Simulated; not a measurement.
# Profile along the Si–Mg line in Mg2Si (antifluorite type, space group Fm-3m)

Mg2Si (antifluorite type, space group Fm-3m)

```cif
data_Mg8Si4
_chemical_formula_sum 'Si4 Mg8'
_space_group_name_H-M_alt 'Fm-3m'
_space_group_IT_number 225
_space_group_name_Hall '-F 4 2 3'
_cell_length_a 6.33789
_cell_length_b 6.33789
_cell_length_c 6.33789
_cell_angle_alpha 90.000
_cell_angle_beta 90.000
_cell_angle_gamma 90.000
loop_
_atom_site_label
_atom_site_type_symbol
_atom_site_symmetry_multiplicity
_atom_site_Wyckoff_symbol
_atom_site_fract_x
_atom_site_fract_y
_atom_site_fract_z
_atom_site_occupancy
Si1 Si 4 a 0.00000 0.00000 0.00000 1
Mg1 Mg 8 c 0.25000 0.25000 0.25000 1
```
(The calculation used a cell of 3 atoms; values per cell refer to that cell.)

Fields along a shortest Si–Mg line of a {110} plane (2.74 Å), from Si to Mg, interpolated on the slice's grid (step about 0.3 Å). All values below come from r2SCAN (plane waves to 500 eV, PAW, scalar-relativistic). k mesh 9×9×9. Near the nuclei the fields are pseudised (PAW); where an atom keeps semicore shells as valence, they peak there. Mg2Si was relaxed with its symmetry unable to fall.

```json
[
 {"distance from Si (Å)": "0.00", "valence electron density (e/Å³)": "0.05", "electron localisation function": "x", "density of the highest valence band (e/Å³)": "0.003", "density of the lowest conduction band (e/Å³)": "0.030"},
 {"distance from Si (Å)": "0.14", "valence electron density (e/Å³)": "0.05", "electron localisation function": "x", "density of the highest valence band (e/Å³)": "0.003", "density of the lowest conduction band (e/Å³)": "0.030"},
 {"distance from Si (Å)": "0.27", "valence electron density (e/Å³)": "0.10", "electron localisation function": "x", "density of the highest valence band (e/Å³)": "0.012", "density of the lowest conduction band (e/Å³)": "0.032"},
 {"distance from Si (Å)": "0.41", "valence electron density (e/Å³)": "0.20", "electron localisation function": "x", "density of the highest valence band (e/Å³)": "0.031", "density of the lowest conduction band (e/Å³)": "0.038"},
 {"distance from Si (Å)": "0.55", "valence electron density (e/Å³)": "0.31", "electron localisation function": "0.41", "density of the highest valence band (e/Å³)": "0.058", "density of the lowest conduction band (e/Å³)": "0.043"},
 {"distance from Si (Å)": "0.69", "valence electron density (e/Å³)": "0.39", "electron localisation function": "0.61", "density of the highest valence band (e/Å³)": "0.083", "density of the lowest conduction band (e/Å³)": "0.046"},
 {"distance from Si (Å)": "0.82", "valence electron density (e/Å³)": "0.41", "electron localisation function": "0.75", "density of the highest valence band (e/Å³)": "0.096", "density of the lowest conduction band (e/Å³)": "0.045"},
 {"distance from Si (Å)": "0.96", "valence electron density (e/Å³)": "0.38", "electron localisation function": "0.82", "density of the highest valence band (e/Å³)": "0.094", "density of the lowest conduction band (e/Å³)": "0.041"},
 {"distance from Si (Å)": "1.10", "valence electron density (e/Å³)": "0.33", "electron localisation function": "0.83", "density of the highest valence band (e/Å³)": "0.085", "density of the lowest conduction band (e/Å³)": "0.037"},
 {"distance from Si (Å)": "1.23", "valence electron density (e/Å³)": "0.28", "electron localisation function": "0.83", "density of the highest valence band (e/Å³)": "0.073", "density of the lowest conduction band (e/Å³)": "0.033"},
 {"distance from Si (Å)": "1.37", "valence electron density (e/Å³)": "0.23", "electron localisation function": "0.81", "density of the highest valence band (e/Å³)": "0.062", "density of the lowest conduction band (e/Å³)": "0.031"},
 {"distance from Si (Å)": "1.51", "valence electron density (e/Å³)": "0.20", "electron localisation function": "0.63", "density of the highest valence band (e/Å³)": "0.052", "density of the lowest conduction band (e/Å³)": "0.031"},
 {"distance from Si (Å)": "1.64", "valence electron density (e/Å³)": "0.17", "electron localisation function": "0.32", "density of the highest valence band (e/Å³)": "0.042", "density of the lowest conduction band (e/Å³)": "0.030"},
 {"distance from Si (Å)": "1.78", "valence electron density (e/Å³)": "0.17", "electron localisation function": "0.07", "density of the highest valence band (e/Å³)": "0.032", "density of the lowest conduction band (e/Å³)": "0.028"},
 {"distance from Si (Å)": "1.92", "valence electron density (e/Å³)": "0.25", "electron localisation function": "0.05", "density of the highest valence band (e/Å³)": "0.023", "density of the lowest conduction band (e/Å³)": "0.024"},
 {"distance from Si (Å)": "2.06", "valence electron density (e/Å³)": "0.68", "electron localisation function": "0.22", "density of the highest valence band (e/Å³)": "0.015", "density of the lowest conduction band (e/Å³)": "0.017"},
 {"distance from Si (Å)": "2.19", "valence electron density (e/Å³)": "2.69", "electron localisation function": "0.39", "density of the highest valence band (e/Å³)": "0.008", "density of the lowest conduction band (e/Å³)": "0.011"},
 {"distance from Si (Å)": "2.33", "valence electron density (e/Å³)": "8.61", "electron localisation function": "x", "density of the highest valence band (e/Å³)": "0.004", "density of the lowest conduction band (e/Å³)": "0.006"},
 {"distance from Si (Å)": "2.47", "valence electron density (e/Å³)": "18.17", "electron localisation function": "x", "density of the highest valence band (e/Å³)": "0.001", "density of the lowest conduction band (e/Å³)": "0.003"},
 {"distance from Si (Å)": "2.60", "valence electron density (e/Å³)": "27.50", "electron localisation function": "x", "density of the highest valence band (e/Å³)": "0.000", "density of the lowest conduction band (e/Å³)": "0.001"},
 {"distance from Si (Å)": "2.74", "valence electron density (e/Å³)": "31.51", "electron localisation function": "x", "density of the highest valence band (e/Å³)": "0.000", "density of the lowest conduction band (e/Å³)": "0.001"}
]
```

x: too close to a nucleus for the ELF to mean much. Band densities are of whole bands, smooth part only.

Density on the Si–Mg line (2.74 Å) at its density minimum, 1.7 Å from Si: 0.17 e/Å³. ELF at that point: 0.2. ELF maximum in the middle third of the Si–Mg line: 0.83, 1.2 Å from Si.
